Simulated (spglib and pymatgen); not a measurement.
Space group I-43d (No. 220); a = b = c = 6.7151 Å, α = β = γ = 90.00°

| atom | site | symmetry | x | y | z |
|---|---|---|---|---|---|
| Hf | 12b | -4.. | 0.1250 | 0.5000 | 0.2500 |
| N | 16c | .3. | 0.1832 | 0.1832 | 0.1832 |

Q: List the strongest reflections for Cu Kα radiation (λ = 1.54184 Å).

A: Simulated powder pattern, Cu Kα, λ = 1.54184 Å (kinematic, ideal powder, no thermal factors, no anomalous dispersion; the 30 strongest lines at most, above 1 %, up to 2θ = 90°):

```json
[
 {"2θ (°)": "32.67", "d (Å)": "2.741", "I/Imax (%)": "100", "hkl": "(211)"},
 {"2θ (°)": "37.90", "d (Å)": "2.374", "I/Imax (%)": "9.8", "hkl": "(220)"},
 {"2θ (°)": "42.57", "d (Å)": "2.124", "I/Imax (%)": "45", "hkl": "(310)"},
 {"2θ (°)": "50.88", "d (Å)": "1.795", "I/Imax (%)": "26", "hkl": "(321)"},
 {"2θ (°)": "54.67", "d (Å)": "1.679", "I/Imax (%)": "2.2", "hkl": "(400)"},
 {"2θ (°)": "61.78", "d (Å)": "1.502", "I/Imax (%)": "26", "hkl": "(420)"},
 {"2θ (°)": "65.16", "d (Å)": "1.432", "I/Imax (%)": "16", "hkl": "(332)"},
 {"2θ (°)": "68.45", "d (Å)": "1.371", "I/Imax (%)": "4.7", "hkl": "(422)"},
 {"2θ (°)": "71.66", "d (Å)": "1.317", "I/Imax (%)": "24", "hkl": "(431)+(510)"},
 {"2θ (°)": "77.92", "d (Å)": "1.226", "I/Imax (%)": "6.1", "hkl": "(521)"},
 {"2θ (°)": "81.00", "d (Å)": "1.187", "I/Imax (%)": "1.5", "hkl": "(440)"}
]
```

The structure is the DFT-relaxed one (GGA, GGA+U or r2SCAN) of Materials Project entry mp-11660. Analysis: spglib and pymatgen, 0.01 Å.
